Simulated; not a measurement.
# Two states of FeAs

```
Fe As
1.0
     5.24377    2.62189    2.62189
     2.62189    5.24377    2.62189
     2.62189    2.62189    5.24377
Fe As
2 2
Cartesian
  0.0000 0.0000 0.0000
  5.2438 5.2438 5.2438
  2.6219 2.6219 2.6219
  7.8657 7.8657 7.8657
```

Method: PBEsol, with U_eff = 5.65 eV on Fe d (all-electron-ortho-atomic projectors); PAW, plane waves to 420 eV, 6×6×6 Γ-centred mesh, fermi-dirac occupations (width 0.1 eV), atoms fixed.

State A: Fe1 up, Fe2 up (collinear spin). State B: Fe1 up, Fe2 down (collinear spin).

Question: Compare the two self-consistent states.

Answer: State A is lower by 72.4 meV an atom at zero smearing; in free energy at this smearing B lies +69.5 meV an atom from A.

```
state  free energy (meV/atom)  largest moment in a small sphere (μB)  net moment (μB/cell)  gap on mesh (eV)  pressure (GPa)  largest force (eV/Å)
    A                     0.0                                   3.37                  6.30             metal            -1.2                  0.18
    B                    69.5                                   3.27                  0.00             metal            -0.8                  0.00
```

Origin: a known structure type with other elements, at an estimated volume, so it need not be a known compound. Caveats: the state breaks the symmetry of the cell; the k mesh is coarse if the cell is a metal.

Of two timed runs behind this (inputs of 4 atoms), the shorter took 84 s of wall time and the longer 2 min, on one thread (processor not recorded). The program was a development build.
